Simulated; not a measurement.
P$_{2}$Ru:
```xyz
6
Lattice="5.1404 0.0000 0.0000 0.0000 5.9216 0.0000 0.0000 0.0000 2.9001" Properties=species:S:1:pos:R:3 pbc="T T T"
Ru     0.0000     0.0000     0.0000
Ru     2.5702     2.9608     1.4501
P      0.8346     2.2060     0.0000
P      4.3057     3.7156     0.0000
P      3.4048     0.7548     1.4501
P      1.7355     5.1668     1.4501
```

Relaxed with PBE. Special points in fractions of this cell's reciprocal vectors: Γ (0.000, 0.000, 0.000); X (0.500, 0.000, 0.000); S (0.500, 0.500, 0.000); Y (0.000, 0.500, 0.000); Z (0.000, 0.000, 0.500); U (0.500, 0.000, 0.500); R (0.500, 0.500, 0.500); T (0.000, 0.500, 0.500).

**Question.** List the band energies nearest the valence-band maximum at these points for DFT-PBE with PAW potentials.

**Answer.** In eV from the valence-band maximum; about four levels below and three above (degenerate sets whole), none deeper than 8.9 eV; points with the same levels are listed once.

```json
[
 {"k": "Γ", "below": "-1.14 -0.75 -0.54 -0.28", "above": "1.49 3.00 3.41"},
 {"k": "X", "below": "-0.99 -0.99 -0.53 -0.53", "above": "3.78 3.78 3.85 3.85"},
 {"k": "S", "below": "-0.46 -0.46 -0.41 -0.41", "above": "2.64 2.64 3.99 3.99"},
 {"k": "Y", "below": "-0.63 -0.63 -0.56 -0.56", "above": "2.68 2.68 3.09 3.09"},
 {"k": "Z", "below": "-1.02 -1.02 -0.86 -0.86", "above": "1.19 1.19 3.00 3.00"},
 {"k": "U", "below": "-1.97 -1.97 -1.17 -1.17", "above": "1.98 1.98 3.29 3.29"},
 {"k": "R", "below": "-1.47 -1.47 -0.28 -0.28", "above": "1.52 1.52 2.75 2.75"},
 {"k": "T", "below": "-1.86 -1.86 -0.02 -0.02", "above": "1.35 1.35 1.90 1.90"}
]
```

Space group Pnnm. The workflow started from an entry of the Crystallography Open Database (COD). Whether it is the stable phase at ambient conditions was not checked. The cell was relaxed with PBE under the symmetry of its start; whether a distortion lowers the energy is not shown. No spin polarisation was allowed. Spin–orbit coupling is left out wherever it is not named.

Potentials: the later of the program's two PAW sets.
